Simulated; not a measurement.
Input file for the program:

Input:
```yaml
crystal:
  lattice:
    - [0.0, 2.83819, 2.83819]
    - [2.83819, 0.0, 2.83819]
    - [2.83819, 2.83819, 0.0]
  atoms:
    - { symbol: Lu, position: [0.5, 0.5, 0.5] }
    - { symbol: As, position: [0.0, 0.0, 0.0] }
kpoints:
  mp_grid: { grid: [12, 12, 12] }
hamiltonian:
  xc: r2scan
  pseudopotentials: { kind: paw }
scf:
  occupations: { method: gaussian, width: 0.05 }
relax:
  f_tol: 0.01
  max_steps: 60
  cell: { stress_tol: 0.008 }
output: { eigenvalues: true }
```

Output (shortened):

```
Pseudopotential: Lu, paw, valence charge 25
Pseudopotential: As, paw, valence charge 15
Functional definition: r2SCAN
Crystal: 2 atoms, lattice volume = 45.725 Å³
Basis set: ecut = 500 eV, 1211 PW (Γ), exchange–correlation on 120×120×120 points (64 copies of the dense FFT grid, shifted against one another)
Bands: 24, of which v1, the nominal top of the filled ones, is band 20 counted from 1 (19 counted from 0)
Symmetry: 48 space group operations
Space group: Fm-3m (ITA 225), of the structure as read, at distance tolerance 3.6e-5 Å
k-points: 72 of 1728
SCF iter   1: F=—  HF=-19611.687787 eV  |F-HF|=—  |Δ(HF+E_count)|=         —  Δρ=9.14e-3  dr2=4.02e-2  dr2_τ=1.76e-2  ethr=1.77e-3  ⟨swp⟩=5.0  Hψ=8469  notcnv=0
preconditioner: auto → Kerker (q_TF=auto, 2.668 Å⁻¹)
SCF iter   2: F=—  HF=-19611.700142 eV  |F-HF|=—  |Δ(HF+E_count)|=   1.24e-2  Δρ=6.96e-3  dr2=2.50e-2  dr2_τ=3.11e-3  ethr=1.01e-4  ⟨swp⟩=3.1  Hψ=5754  notcnv=0  defer=1
SCF iter   3: F=—  HF=-19611.687560 eV  |F-HF|=—  |Δ(HF+E_count)|=   1.26e-2  Δρ=4.33e-3  dr2=1.22e-2  dr2_τ=2.52e-4  ethr=6.25e-5  ⟨swp⟩=3.0  Hψ=3853  notcnv=0  defer=1
SCF iter   4: F=—  HF=-19611.686509 eV  |F-HF|=—  |Δ(HF+E_count)|=   1.05e-3  Δρ=1.14e-3  dr2=6.91e-4  dr2_τ=2.08e-5  ethr=3.05e-5  ⟨swp⟩=2.1  Hψ=2838  notcnv=0  defer=1
SCF iter   5: F=—  HF=-19611.686182 eV  |F-HF|=—  |Δ(HF+E_count)|=   3.27e-4  Δρ=7.67e-4  dr2=1.00e-4  dr2_τ=8.98e-6  ethr=1.73e-6  ⟨swp⟩=2.0  Hψ=3113  notcnv=0  defer=1
SCF iter   6: F=—  HF=-19611.686244 eV  |F-HF|=—  |Δ(HF+E_count)|=   6.24e-5  Δρ=3.34e-4  dr2=6.93e-5  dr2_τ=3.45e-6  ethr=2.51e-7  ⟨swp⟩=2.8  Hψ=3228  notcnv=0  defer=1
SCF iter   7: F=—  HF=-19611.686237 eV  |F-HF|=—  |Δ(HF+E_count)|=   7.41e-6  Δρ=5.77e-5  dr2=1.81e-6  dr2_τ=4.58e-8  ethr=1.73e-7  ⟨swp⟩=2.0  Hψ=2537  notcnv=0  defer=1
SCF iter   8: F=—  HF=-19611.686239 eV  |F-HF|=—  |Δ(HF+E_count)|=   1.65e-6  Δρ=4.35e-5  dr2=1.03e-6  dr2_τ=2.88e-8  ethr=4.53e-9  ⟨swp⟩=2.1  Hψ=3166  notcnv=0  defer=1
SCF iter   9: F=-19611.686239 eV  HF=-19611.686239 eV  |F-HF|=1.75e-8  |Δ(HF+E_count)|=   2.50e-7  Δρ=5.96e-6  dr2=2.12e-8  dr2_τ=7.02e-10  ethr=2.50e-10  ⟨swp⟩=6.5  Hψ=11021  notcnv=0
SCF 1 converged in 9 iterations: F = -19611.686239 eV  dr2 = 2.12e-8
relax step   1: F+E_penalty+E_count = -19611.68623885 eV  Δ(F+E_penalty+E_count) = +0.000e0 eV  max|allowed force component| = 0.0 eV/Å  Δτ_max = 0.0000 Å  P = +0.032 GPa  Ω = 45.725 Å³  (9 SCF iters, dr2 threshold 1.00e-7 eV, accepted)
Crystal: 2 atoms, lattice volume = 45.764 Å³
iter 1 solved again at ethr=9.72e-9 eV; its pass at ethr=3.10e-3 eV (dr2=3.89e-6 eV) is discarded
SCF iter   1: F=—  HF=-19611.686216 eV  |F-HF|=—  |Δ(HF+E_count)|=         —  Δρ=6.09e-5  dr2=3.40e-6  dr2_τ=1.17e-5  ethr=9.72e-9  ⟨swp⟩=3.0  Hψ=9912  notcnv=0
preconditioner: auto → Kerker (q_TF=auto, 2.668 Å⁻¹)
SCF iter   2: F=—  HF=-19611.686230 eV  |F-HF|=—  |Δ(HF+E_count)|=   1.36e-5  Δρ=2.99e-5  dr2=5.78e-7  dr2_τ=1.87e-8  ethr=8.49e-9  ⟨swp⟩=2.0  Hψ=3173  notcnv=0
SCF iter   3: F=—  HF=-19611.686230 eV  |F-HF|=—  |Δ(HF+E_count)|=   1.80e-7  Δρ=1.45e-5  dr2=1.82e-7  dr2_τ=1.29e-9  ethr=1.45e-9  ⟨swp⟩=2.9  Hψ=3261  notcnv=0
SCF iter   4: F=—  HF=-19611.686230 eV  |F-HF|=—  |Δ(HF+E_count)|=   7.18e-8  Δρ=7.36e-6  dr2=2.98e-8  dr2_τ=4.22e-9  ethr=4.54e-10  ⟨swp⟩=2.0  Hψ=3191  notcnv=0
SCF iter   5: F=—  HF=-19611.686230 eV  |F-HF|=—  |Δ(HF+E_count)|=   4.05e-9  Δρ=3.08e-6  dr2=4.27e-9  dr2_τ=3.37e-10  ethr=7.46e-11  ⟨swp⟩=2.5  Hψ=3221  notcnv=0
SCF iter   6: F=-19611.686230 eV  HF=-19611.686230 eV  |F-HF|=1.42e-10  |Δ(HF+E_count)|=   2.68e-9  Δρ=1.67e-6  dr2=1.48e-9  dr2_τ=8.07e-11  ethr=6.42e-12  ⟨swp⟩=6.0  Hψ=8507  notcnv=0
SCF 2 converged in 6 iterations: F = -19611.686230 eV  dr2 = 1.48e-9
relax step   2: F+E_penalty+E_count = -19611.68622973 eV  Δ(F+E_penalty+E_count) = +9.128e-6 eV  max|allowed force component| = 0.0 eV/Å  Δτ_max = 0.0000 Å  P = -0.039 GPa  Ω = 45.764 Å³  energy of the carried Pulay correction = -8.290e-6 eV  (6 SCF iters, …
Crystal: 2 atoms, lattice volume = 45.742 Å³
iter 1 solved again at ethr=2.93e-9 eV; its pass at ethr=3.10e-3 eV (dr2=1.17e-6 eV) is discarded
SCF iter   1: F=—  HF=-19611.686233 eV  |F-HF|=—  |Δ(HF+E_count)|=         —  Δρ=3.32e-5  dr2=1.02e-6  dr2_τ=3.58e-6  ethr=2.93e-9  ⟨swp⟩=3.0  Hψ=9916  notcnv=0
preconditioner: auto → Kerker (q_TF=auto, 2.668 Å⁻¹)
SCF iter   2: F=—  HF=-19611.686237 eV  |F-HF|=—  |Δ(HF+E_count)|=   4.15e-6  Δρ=1.66e-5  dr2=2.07e-7  dr2_τ=4.95e-9  ethr=2.56e-9  ⟨swp⟩=2.0  Hψ=3161  notcnv=0
SCF iter   3: F=—  HF=-19611.686237 eV  |F-HF|=—  |Δ(HF+E_count)|=   7.39e-8  Δρ=6.93e-6  dr2=4.15e-8  dr2_τ=1.28e-9  ethr=5.17e-10  ⟨swp⟩=2.7  Hψ=3102  notcnv=0
SCF iter   4: F=—  HF=-19611.686237 eV  |F-HF|=—  |Δ(HF+E_count)|=   8.94e-9  Δρ=3.84e-6  dr2=5.00e-9  dr2_τ=1.23e-9  ethr=1.04e-10  ⟨swp⟩=2.0  Hψ=3202  notcnv=0
SCF iter   5: F=—  HF=-19611.686237 eV  |F-HF|=—  |Δ(HF+E_count)|=  6.98e-10  Δρ=1.66e-6  dr2=1.41e-9  dr2_τ=1.74e-10  ethr=1.25e-11  ⟨swp⟩=3.2  Hψ=3892  notcnv=0
SCF iter   6: F=—  HF=-19611.686237 eV  |F-HF|=—  |Δ(HF+E_count)|=  2.91e-10  Δρ=1.10e-6  dr2=5.34e-10  dr2_τ=1.42e-11  ethr=3.53e-12  ⟨swp⟩=2.9  Hψ=3730  notcnv=0
SCF iter   7: F=—  HF=-19611.686237 eV  |F-HF|=—  |Δ(HF+E_count)|=  1.09e-10  Δρ=4.37e-7  dr2=1.20e-10  dr2_τ=2.64e-12  ethr=1.34e-12  ⟨swp⟩=2.0  Hψ=3104  notcnv=0
SCF iter   8: F=—  HF=-19611.686237 eV  |F-HF|=—  |Δ(HF+E_count)|=  5.09e-11  Δρ=2.22e-7  dr2=3.69e-11  dr2_τ=9.85e-13  ethr=3.00e-13 (applied; sched 1.00e-12)  ⟨swp⟩=2.0  Hψ=3091  notcnv=0
SCF iter  10: F=-19611.686237 eV  HF=-19611.686237 eV  |F-HF|=1.46e-11  |Δ(HF+E_count)|=  3.64e-12  Δρ=2.44e-8  dr2=2.06e-13  dr2_τ=2.42e-14  ethr=1.00e-12  ⟨swp⟩=5.0  Hψ=10225  notcnv=0
SCF 3 converged in 10 iterations: F = -19611.686237 eV  dr2 = 2.06e-13
relax step   3: F+E_penalty+E_count = -19611.68623686 eV  Δ(F+E_penalty+E_count) = +1.991e-6 eV  max|allowed force component| = 0.0 eV/Å  Δτ_max = 0.0000 Å  P =  0.000 GPa  Ω = 45.742 Å³  energy of the carried Pulay correction = -3.734e-6 eV  (10 SCF iters, accepted)
Crystal: 2 atoms, lattice volume = 45.742 Å³
iter 1 solved again at ethr=9.12e-9 eV; its pass at ethr=3.10e-3 eV (dr2=3.65e-6 eV) is discarded
SCF iter   1: F=—  HF=-19611.686238 eV  |F-HF|=—  |Δ(HF+E_count)|=         —  Δρ=2.94e-7  dr2=9.29e-12  dr2_τ=8.98e-11  ethr=9.12e-9  ⟨swp⟩=5.0  Hψ=16181  notcnv=0
preconditioner: auto → Kerker (q_TF=auto, 2.668 Å⁻¹)
SCF iter   2: F=—  HF=-19611.686240 eV  |F-HF|=—  |Δ(HF+E_count)|=   2.44e-6  Δρ=4.99e-7  dr2=2.08e-11  dr2_τ=1.50e-11  ethr=2.32e-14 (applied; sched 1.00e-12)  ⟨swp⟩=5.0  Hψ=7107  notcnv=0
SCF iter   3: F=—  HF=-19611.686240 eV  |F-HF|=—  |Δ(HF+E_count)|=  3.64e-12  Δρ=3.78e-7  dr2=8.99e-12  dr2_τ=7.55e-12  ethr=5.19e-14 (applied; sched 1.00e-12)  ⟨swp⟩=2.3  Hψ=3048  notcnv=0
SCF iter   4: F=—  HF=-19611.686240 eV  |F-HF|=—  |Δ(HF+E_count)|=  3.64e-12  Δρ=5.29e-8  dr2=3.21e-13  dr2_τ=1.03e-13  ethr=1.00e-12  ⟨swp⟩=5.2  Hψ=10581  notcnv=0
SCF iter   5: F=-19611.686240 eV  HF=-19611.686240 eV  |F-HF|=1.09e-11  |Δ(HF+E_count)|=  7.28e-12  Δρ=5.82e-8  dr2=4.16e-13  dr2_τ=2.78e-13  ethr=1.00e-12  ⟨swp⟩=6.1  Hψ=8966  notcnv=0
SCF 4 converged in 5 iterations: F = -19611.686240 eV  dr2 = 4.16e-13
relax step   4: F+E_penalty+E_count = -19611.68623999 eV  Δ(F+E_penalty+E_count) = -3.122e-6 eV  max|allowed force component| = 0.0 eV/Å  Δτ_max = 0.0000 Å  P =  0.000 GPa  Ω = 45.742 Å³  stress off target by 4.01e-5 GPa  SCF on the basis re-selected at this …
basis re-selected at this cell: Δ(F+E_penalty+E_count) = -3.122e-6 eV, ΔP = +0.000 GPa vs the last step
the relaxation is at rest under the 48 symmetry operations that the run kept from its start: a minimum is not shown …
SCF converged after 5 iterations
Stability not checked: this state was not tested for a lower state beside it, because too few of the mixer's solves of this state at the end of the SCF gave a …
Free energy (F): -19611.686240 eV
Harris-Foulkes:  -19611.686240 eV  (|F-HF|=1.09e-11)
Internal energy: -19611.685801 eV  (E = F + TS)
E sigma→0 (E₀):  -19611.686020 eV
Entropy (-TS):   -0.000439 eV (-0.220 meV/atom)
Fermi energy:    13.527866 eV
--- Per-component energies (eV) ---
  E_band       = -203.099726
  E_kinetic    = 524.376366
  E_local      = -8216.074981  (includes V_loc(G=0)·N_el)
  E_nonlocal   = -100.940267
  E_hartree    = 3682.235700
  E_xc         = -290.773045
  E_vxc        = -378.859425  (∫ρ·V_xc dr)
  E_paw        = -9230.780206  (= ΣΔE_a)
  E_vpaw       = 583.802760  (= ΣTr[D̂ρ^β])
  E_aug_tail   = 0.000006  (compensation charges beyond the density's cutoff)
  E_vtau       = 20.124367  (kinetic-family band-sum trace: ∫τ·v_τ [+ j·A + Jᵃ·Aᵃ] dr)
  E_ewald      = -5978.949489
  E_core_change = -0.779885  (= ΣΔE_core)
  E_smearing   = -0.000439  (= −TS)
  E_closure    =  0.000000  (closes the sum)
  Σ components = -19611.686240   (vs F -19611.686240, Δ=0.00e0)
  [band-id]    e_kinetic+e_local+e_nonlocal+2·e_hartree+e_vxc+e_vpaw+e_augmentation_tail+e_vtau = -203.099774   (vs E_band -203.099726, Δ=-4.78e-5)
--- Forces (eV/Å), atoms counted from 1 ---
  atom   1  Lu     0.00000000     0.00000000     0.00000000
  atom   2  As     0.00000000     0.00000000     0.00000000
  max |Σ_I F_I| component: 0.0 eV/Å
--- Stress (GPa, compression-positive) ---
       -0.000040       0.000000       0.000000
        0.000000      -0.000040       0.000000
        0.000000       0.000000      -0.000040
  P = ⅓ Tr σ =  0.0000 GPa ( 0.000 kbar)
--- Band table (eV; the first three rows and the last of 72) ---
  k-point 0: bands = ["-44.3733", "-21.7369", "-21.7369", "-21.7195", "-21.7195", "-21.7195", "-14.3693", "-14.3693", "-14.3693", "1.3348", "8.4238", "8.4238", "8.4238", "8.4713", "8.5136", "8.5136", "8.5136", "13.9504", "13.9504", "13.9504", "15.1912", …
  k-point 1: bands = ["-44.3731", "-21.7370", "-21.7370", "-21.7195", "-21.7195", "-21.7195", "-14.3787", "-14.3697", "-14.3697", "1.4242", "8.4213", "8.4276", "8.4276", "8.4726", "8.5114", "8.5114", "8.5137", "13.1351", "13.4887", "13.4887", "15.3715", …
  k-point 2: bands = ["-44.3723", "-21.7375", "-21.7375", "-21.7195", "-21.7193", "-21.7193", "-14.4043", "-14.3708", "-14.3708", "1.6815", "8.4142", "8.4388", "8.4388", "8.4761", "8.5055", "8.5055", "8.5140", "11.8085", "12.7426", "12.7426", "15.7015", …
  k-point 71: bands = ["-44.3683", "-21.7380", "-21.7361", "-21.7188", "-21.7188", "-21.7173", "-14.4485", "-14.4485", "-14.4146", "2.9663", "8.4484", "8.4720", "8.4720", "8.4934", "8.4934", "8.5015", "8.5138", "10.4910", "10.4910", "10.5856", "16.7498", …
--- Relaxed structure (3 steps of the walk, 2 accepted, 1 SCFs on fresh bases) ---
  F+E_penalty+E_count = -19611.68623999 eV   max|allowed force component| = 0.0 eV/Å   (the final SCF, on the basis selected at the relaxed cell)
  cell:  # Å, volume = 45.7424 Å³
    - [0.0, 2.8385486319708173, 2.8385486319708173]
    - [2.8385486319708173, 0.0, 2.8385486319708173]
    - [2.8385486319708173, 2.8385486319708173, 0.0]
  atoms:
    - { symbol: Lu, position: [0.5, 0.5, 0.5] }
    - { symbol: As, position: [6.814497330863385e-47, -5.91446938150407e-47, -6.943072752200431e-47] }
```

Cost: around 40 core-seconds (rough) on shared cores.

The workflow started from a Materials Project entry (that database holds measured and hypothetical structures alike); the Crystallography Open Database copy checked does not list it. Whether it is the stable phase at ambient conditions was not checked. The r²SCAN relaxation kept the symmetry of its start; its stability against distortions is not shown here. Spin–orbit coupling is left out wherever it is not named.

Potentials: the later of the program's two PAW sets.

The program is a plane-wave DFT code.
